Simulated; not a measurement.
Y2In:
```cif
data_In2Y4
_chemical_formula_sum 'Y4 In2'
_space_group_name_H-M_alt 'P 1'
_space_group_IT_number 1
_cell_length_a 5.39011
_cell_length_b 5.39011
_cell_length_c 6.77246
_cell_angle_alpha 90.000
_cell_angle_beta 90.000
_cell_angle_gamma 120.000
loop_
_space_group_symop_operation_xyz
  'x, y, z'
loop_
_atom_site_label
_atom_site_type_symbol
_atom_site_fract_x
_atom_site_fract_y
_atom_site_fract_z
_atom_site_occupancy
Y1 Y 0.00000 0.00000 0.00000 1
Y2 Y 0.00000 0.00000 0.50000 1
Y3 Y 0.33333 0.66667 0.75000 1
Y4 Y 0.66667 0.33333 0.25000 1
In1 In 0.33333 0.66667 0.25000 1
In2 In 0.66667 0.33333 0.75000 1
```
The run started spin-polarised and ended ferromagnetic, with the Y moments parallel and small opposite moments on In.

Relaxed with r²SCAN.

Task: Which orbitals make up the states near the Fermi level at the r²SCAN level (PAW)?

Result: Within 0.5 eV of the Fermi level: Y 4d 83 %, In 5p 11 %. Projections are on Löwdin-orthogonalised atomic valence shells; empty p or d shells of many metals are not among them.

Task: Tabulate the density of states.

Result: States/eV per cell of 6 atoms, in 0.25 eV bins, energy from the Fermi level.

| E (eV) | total | Y 4d | In 5p | Y 5s |
|---|---|---|---|---|
| -7.85 | 0.00 | 0.00 | 0.00 | 0.00 |
| -7.60 | 0.00 | 0.00 | 0.00 | 0.00 |
| -7.35 | 0.05 | 0.00 | 0.00 | 0.03 |
| -7.10 | 0.38 | 0.00 | 0.01 | 0.22 |
| -6.85 | 0.64 | 0.01 | 0.02 | 0.34 |
| -6.60 | 0.92 | 0.03 | 0.05 | 0.43 |
| -6.35 | 1.17 | 0.07 | 0.07 | 0.47 |
| -6.10 | 1.67 | 0.16 | 0.10 | 0.54 |
| -5.85 | 2.56 | 0.37 | 0.13 | 0.60 |
| -5.60 | 4.87 | 1.32 | 0.16 | 0.48 |
| -5.35 | 3.54 | 1.19 | 0.09 | 0.20 |
| -5.10 | 0.19 | 0.07 | 0.00 | 0.01 |
| -4.85 | 0.00 | 0.00 | 0.00 | 0.00 |
| -4.60 | 0.00 | 0.00 | 0.00 | 0.00 |
| -4.35 | 0.00 | 0.00 | 0.00 | 0.00 |
| -4.10 | 0.00 | 0.00 | 0.00 | 0.00 |
| -3.85 | 0.00 | 0.00 | 0.00 | 0.00 |
| -3.60 | 0.50 | 0.14 | 0.19 | 0.14 |
| -3.35 | 1.15 | 0.30 | 0.45 | 0.31 |
| -3.10 | 2.22 | 0.61 | 0.93 | 0.51 |
| -2.85 | 3.18 | 0.93 | 1.36 | 0.64 |
| -2.60 | 3.32 | 1.13 | 1.41 | 0.52 |
| -2.35 | 2.76 | 1.03 | 1.15 | 0.38 |
| -2.10 | 2.34 | 0.97 | 0.92 | 0.29 |
| -1.85 | 3.63 | 1.74 | 1.39 | 0.34 |
| -1.60 | 5.10 | 2.52 | 1.98 | 0.40 |
| -1.35 | 5.00 | 2.46 | 2.02 | 0.32 |
| -1.10 | 7.09 | 3.88 | 2.74 | 0.21 |
| -0.85 | 8.28 | 4.76 | 3.07 | 0.14 |
| -0.60 | 3.65 | 2.11 | 1.28 | 0.08 |
| -0.35 | 3.23 | 2.41 | 0.61 | 0.07 |
| -0.10 | 5.08 | 4.35 | 0.46 | 0.07 |
| 0.15 | 4.44 | 3.83 | 0.34 | 0.09 |
| 0.40 | 5.35 | 4.58 | 0.39 | 0.15 |
| 0.65 | 5.92 | 5.25 | 0.30 | 0.15 |
| 0.90 | 4.59 | 4.10 | 0.18 | 0.13 |
| 1.15 | 6.54 | 5.70 | 0.33 | 0.25 |
| 1.40 | 3.40 | 2.74 | 0.27 | 0.20 |
| 1.65 | 5.66 | 4.73 | 0.37 | 0.29 |
| 1.90 | 5.95 | 4.94 | 0.41 | 0.30 |
| 2.15 | 6.13 | 5.02 | 0.42 | 0.30 |
| 2.40 | 6.28 | 5.06 | 0.37 | 0.38 |
| 2.65 | 6.23 | 5.00 | 0.36 | 0.33 |
| 2.90 | 7.22 | 5.69 | 0.41 | 0.40 |
| 3.15 | 7.74 | 6.20 | 0.40 | 0.37 |
| 3.40 | 11.21 | 9.31 | 0.51 | 0.38 |

Space group P6_3/mmc. The first step of the workflow began from a Materials Project structure, measured or hypothetical; the Crystallography Open Database files this formula in space group No. 194, but the cells were not matched. Whether it is the stable phase at ambient conditions was not checked. Symmetry was held in the r²SCAN relaxation; its stability against distortions is not shown here. Magnetic state: ferromagnetic, chosen from 3 collinear starts compared on coarse meshes (ties went to the first, and starts can fall back to one state), not a proven ground state. Other orbital occupations within this spin state were not tried. Spin–orbit coupling is left out wherever it is not named.

Potentials: the later of the program's two PAW sets.
